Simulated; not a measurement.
## Relaxing MoSi2-type PaSi₂

Method: PBEsol, scalar-relativistic; collinear spin; PAW, 420 eV, Γ-centred 12×12×12 mesh, 0.05 eV Gaussian smearing. The datasets are the program's generated set soft_2.

The start was a prototype's sites filled with these elements, not a measured cell.

The first cell:

```xyz
3
Lattice="-1.9172 1.9172 4.6925 1.9172 -1.9172 4.6925 1.9172 1.9172 -4.6925" Properties=species:S:1:pos:R:3 pbc="T T T"
Pa    0.0000    0.0000    0.0000
Si    0.0000    0.0000    3.1468
Si    0.0000    0.0000    6.2381
```

Starting moments (μB, in the order of the atoms): 2.0, 0.0, 0.0.

The first steps of the search for zero pressure:

```tsv
run	level	k-mesh	kind	V (Å³/atom)	P (GPa)	gap on the mesh (eV)
1	PBEsol	8×8×8	fixed cell	23.00	-15.4	metal
```

Question: At which volume does PBEsol reach zero pressure?

Answer: 20.20 Å³/atom, about 12.2 % under the start.

The steps that followed:

```tsv
run	level	k-mesh	kind	V (Å³/atom)	P (GPa)	E − E(final) (meV/atom)	gap on the mesh (eV)
2	PBEsol	8×8×8	shape and atoms relaxed, volume fixed	23.00	-10.2	–	metal
3	PBEsol	8×8×8	shape and atoms relaxed, volume fixed	21.85	-6.8	–	metal
4	PBEsol	8×8×8	shape and atoms relaxed, volume fixed	20.76	-2.6	–	metal
5	PBEsol	8×8×8	shape and atoms relaxed, volume fixed	20.23	-0.1	–	metal
6	PBEsol	12×12×12	shape and atoms relaxed, volume fixed	20.23	-0.1	0.0	metal
7	PBEsol	12×12×12	shape and atoms relaxed, volume fixed	20.15	0.3	0.0	metal
8	PBEsol	12×12×12	shape and atoms relaxed, volume fixed	20.20	0.0	0.0	metal
```

The cell is relaxed to zero pressure at this level.

The final structure (symmetry read at 0.01 Å). Symmetry: I4/mmm, No. 139, tetragonal system. Conventional cell: a = 3.938 Å, b = 3.938 Å, c = 7.814 Å, α = 90.00°, β = 90.00°, γ = 90.00°. Pa (site symmetry 4/mmm) is surrounded by 10 Si at 2.79 to 3.00 Å. Around Si (site symmetry 4mm) lie 1 Si at 2.24 Å. (Shells end 15 % past the nearest neighbour.)

| atom | site | symmetry | x | y | z |
| --- | --- | --- | --- | --- | --- |
| Pa | 2a | 4/mmm | 0.0000 | 0.0000 | 0.0000 |
| Si | 4e | 4mm | 0.0000 | 0.0000 | 0.3566 |

At the final geometry the gap, band path included, is zero (metallic) and no site carries a moment. Against the elements' standard states, run alike and uncorrected, the formation energy is -0.13 eV/atom. The runs in the table took roughly 15 core-minutes.

**Reading the result.**

With 21 valence electrons in the calculation's cell and no magnetic order, the bands, two electrons each, can't all be full or empty: band theory demands a metal. (Only strong correlation, outside this picture, could make a Mott insulator of it.)

No spin–orbit coupling, a notable omission for heavy elements. The run wasn't fully tested for a lower electronic state. The starting moments died out; a magnetic state reached from other starts isn't excluded.
